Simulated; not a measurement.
The relaxed structure here is a generated cell of TiSi2: the first start was made by placing the elements on the sites of a structure type, and the end was not matched to a known phase here, so it may be hypothetical. Known forms of TiSi2 include space group No. 63, 70.

One stationary structure of TiSi$_{2}$. Space group P4/mmm (No. 123). Method: PBE (plane waves to 420 eV, PAW, scalar-relativistic).

```cif
data_Si2Ti
_chemical_formula_sum 'Si2 Ti1'
_space_group_name_H-M_alt 'P4/mmm'
_space_group_IT_number 123
_space_group_name_Hall '-P 4 2'
_cell_length_a 4.40177
_cell_length_b 4.40177
_cell_length_c 2.68423
_cell_angle_alpha 90.000
_cell_angle_beta 90.000
_cell_angle_gamma 90.000
loop_
_atom_site_label
_atom_site_type_symbol
_atom_site_symmetry_multiplicity
_atom_site_Wyckoff_symbol
_atom_site_fract_x
_atom_site_fract_y
_atom_site_fract_z
_atom_site_occupancy
Si1 Si 2 f 0.00000 0.50000 0.00000 1
Ti1 Ti 1 b 0.00000 0.00000 0.50000 1
```

For TiSi2, the volume per atom is 17.34 Å³, the band gap is zero (metallic) and the density of states at the Fermi level is about 0.54 states/eV/atom (0.05 eV Fermi–Dirac broadening, 11×11×17 k-mesh). The shortest distances comes out as Si–Ti 2.58 Å; Ti–Ti 2.68 Å; Si–Si 2.68 Å and the k-mesh comes out as 11×11×17.

No spin polarisation in the result.

The run could not lose the symmetry of its start, so the end can be a saddle point.
